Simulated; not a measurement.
Geometry optimisation: input, command and trajectory.

```yaml
crystal:
  lattice:
    - [6.8960755366, 0.0, 0.0]
    - [-3.4480377683, 5.9721766011, 0.0]
    - [0.0, 0.0, 5.8594445598]
  atoms:
    - { symbol: Rb, position: [0.3333333333, 0.6666666667, 0.2566721169] }
    - { symbol: Rb, position: [0.6666666667, 0.3333333333, 0.7433278831] }
    - { symbol: Rh, position: [0.0, 0.0, 0.5], spin: 0.54 }
    - { symbol: Cl, position: [0.8397466902, 0.1602533098, 0.2721899019] }
    - { symbol: Cl, position: [0.1602533098, 0.8397466902, 0.7278100981] }
    - { symbol: Cl, position: [0.8397466902, 0.6794933805, 0.2721899019] }
    - { symbol: Cl, position: [0.1602533098, 0.3205066195, 0.7278100981] }
    - { symbol: Cl, position: [0.3205066195, 0.1602533098, 0.2721899019] }
    - { symbol: Cl, position: [0.6794933805, 0.8397466902, 0.7278100981] }
basis:
  ecutwfc: 420
kpoints:
  mp_grid: { grid: [6, 6, 6] }
hamiltonian:
  xc: pbe
  dispersion: d3bj
scf:
  occupations: { method: gaussian, width: 0.1 }
output:
  forces: true
  stress: true
  eigenvalues: true
  populations: true
magnetization:
  spin_polarized: true
relax:
  adjacent_minimum: "off"
  f_tol: 0.025
  max_steps: 70
  cell: { stress_tol: 0.12 }
```

```bash
dft run input.yaml --threads 2 --pin off --max-ram 5120MiB --backend cpu --events-out ev --progress --plain --runs-dir out
```

Computed with DFT PBE+D3(BJ), scalar-relativistic, plane waves, PAW.

Of 5 frames 5 are shown, positions in Å and forces in eV/Å; the SCF threshold varies from step to step. Steps run on the plane waves of an earlier cell, with a Pulay correction in the pressure. The basis is chosen afresh for the last frame, the zero of the energies, and can be on the way; energy and pressure step there, also at an unchanged geometry.

```xyz
9
Lattice="6.8961 0.0000 0.0000 -3.4480 5.9722 0.0000 0.0000 0.0000 5.8594" Properties=species:S:1:pos:R:3:forces:R:3 pbc="T T T" step=1 free_energy_over_end_meV_per_atom=0.42 pressure_GPa=-0.09
Rb    0.0000    3.9815    1.5040    0.0000    0.0000   -0.0310
Rb    3.4480    1.9907    4.3555    0.0000    0.0000    0.0310
Rh    0.0000    0.0000    2.9297    0.0000    0.0000    0.0000
Cl    5.2384    0.9571    1.5949   -0.0100    0.0060   -0.0230
Cl   -1.7904    5.0151    4.2646    0.0100   -0.0060    0.0230
Cl    3.4480    4.0581    1.5949    0.0000   -0.0120   -0.0230
Cl    0.0000    1.9141    4.2646    0.0000    0.0120    0.0230
Cl    1.6577    0.9571    1.5949    0.0100    0.0060   -0.0230
Cl    1.7904    5.0151    4.2646   -0.0100   -0.0060    0.0230
9
Lattice="6.8900 0.0000 0.0000 -3.4450 5.9669 0.0000 0.0000 0.0000 5.8351" Properties=species:S:1:pos:R:3:forces:R:3 pbc="T T T" step=2 free_energy_over_end_meV_per_atom=0.18 pressure_GPa=-0.07
Rb    0.0000    3.9780    1.4917    0.0000    0.0000   -0.0240
Rb    3.4450    1.9890    4.3434    0.0000    0.0000    0.0240
Rh    0.0000    0.0000    2.9175    0.0000    0.0000    0.0000
Cl    5.2337    0.9563    1.5788   -0.0060    0.0030    0.0040
Cl   -1.7887    5.0107    4.2562    0.0060   -0.0030   -0.0040
Cl    3.4450    4.0544    1.5788    0.0000   -0.0070    0.0040
Cl    0.0000    1.9125    4.2562    0.0000    0.0070   -0.0040
Cl    1.6563    0.9563    1.5788    0.0060    0.0030    0.0040
Cl    1.7887    5.0107    4.2562   -0.0060   -0.0030   -0.0040
9
Lattice="6.8829 0.0000 0.0000 -3.4414 5.9607 0.0000 0.0000 0.0000 5.7998" Properties=species:S:1:pos:R:3:forces:R:3 pbc="T T T" step=3 free_energy_over_end_meV_per_atom=-0.01 pressure_GPa=-0.01
Rb    0.0000    3.9738    1.4618    0.0000    0.0000   -0.0090
Rb    3.4414    1.9869    4.3380    0.0000    0.0000    0.0090
Rh    0.0000    0.0000    2.8999    0.0000    0.0000    0.0000
Cl    5.2245    0.9575    1.5644    0.0050   -0.0030    0.0090
Cl   -1.7830    5.0033    4.2354   -0.0050    0.0030   -0.0090
Cl    3.4414    4.0458    1.5644    0.0000    0.0060    0.0090
Cl    0.0000    1.9149    4.2354    0.0000   -0.0060   -0.0090
Cl    1.6584    0.9575    1.5644   -0.0050   -0.0030    0.0090
Cl    1.7830    5.0033    4.2354    0.0050    0.0030   -0.0090
9
Lattice="6.8878 0.0000 0.0000 -3.4439 5.9650 0.0000 0.0000 0.0000 5.7946" Properties=species:S:1:pos:R:3:forces:R:3 pbc="T T T" step=4 free_energy_over_end_meV_per_atom=-0.02 pressure_GPa=-0.01
Rb    0.0000    3.9766    1.4489    0.0000    0.0000    0.0020
Rb    3.4439    1.9883    4.3457    0.0000    0.0000   -0.0020
Rh    0.0000    0.0000    2.8973    0.0000    0.0000    0.0000
Cl    5.2289    0.9578    1.5637   -0.0010    0.0010    0.0040
Cl   -1.7850    5.0072    4.2308    0.0010   -0.0010   -0.0040
Cl    3.4439    4.0495    1.5637    0.0000   -0.0010    0.0040
Cl    0.0000    1.9155    4.2308    0.0000    0.0010   -0.0040
Cl    1.6589    0.9578    1.5637    0.0010    0.0010    0.0040
Cl    1.7850    5.0072    4.2308   -0.0010   -0.0010   -0.0040
9
Lattice="6.8878 0.0000 0.0000 -3.4439 5.9650 0.0000 0.0000 0.0000 5.7946" Properties=species:S:1:pos:R:3:forces:R:3 pbc="T T T" step=5 free_energy_over_end_meV_per_atom=0.00 pressure_GPa=-0.01
Rb    0.0000    3.9766    1.4489    0.0000    0.0000    0.0020
Rb    3.4439    1.9883    4.3457    0.0000    0.0000   -0.0020
Rh    0.0000    0.0000    2.8973    0.0000    0.0000    0.0000
Cl    5.2289    0.9578    1.5637   -0.0010    0.0010    0.0040
Cl   -1.7850    5.0072    4.2308    0.0010   -0.0010   -0.0040
Cl    3.4439    4.0495    1.5637    0.0000   -0.0010    0.0040
Cl    0.0000    1.9155    4.2308    0.0000    0.0010   -0.0040
Cl    1.6589    0.9578    1.5637    0.0010    0.0010    0.0040
Cl    1.7850    5.0072    4.2308   -0.0010   -0.0010   -0.0040
```

Time: 2.7 min on 2 threads of Arm Neoverse V2, on a shared host, peak memory 0.89 GiB.